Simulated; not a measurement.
Each is relaxed and computed with DFT-r²SCAN with PAW potentials. Which is the only one with a gap?
A) Li4Ge2B, R3m (Pearson symbol hR7)
B) NbP, P6/mmm (Nb on 3f, P on 1a, P on 2d)
C) CuLi2Nb4O12, P1 (Pearson symbol aP19)
D) NbSb2, C2/m (Nb on 4i, Sb on 4i, Sb on 4i)

C, CuLi2Nb4O12, P1 (Pearson symbol aP19). CuLi2Nb4O12: gap 0.97 eV (indirect); NbP: metal; NbSb2: metal; Li4Ge2B: metal. Spin orders computed, not proven ground states: CuLi2Nb4O12, P1 (Pearson symbol aP19) ferromagnetic. Constructed cells (a structure type filled with these elements, in neither database checked): NbP, P6/mmm (Nb on 3f, P on 1a, P on 2d). Typed or built starts, not in the databases checked: CuLi2Nb4O12, P1 (Pearson symbol aP19). Standing as an ambient phase not checked: NbSb2, C2/m (Nb on 4i, Sb on 4i, Sb on 4i); Li4Ge2B, R3m (Pearson symbol hR7). All cells were relaxed under the symmetry of their starts (and spin orders); stability against distortions was not tested throughout. Rows with no word on spin ran without spin polarisation. No Hubbard U is applied. Scalar-relativistic: spin–orbit coupling is off unless named, which matters more the heavier the elements.

Potentials: the later of the program's two PAW sets.
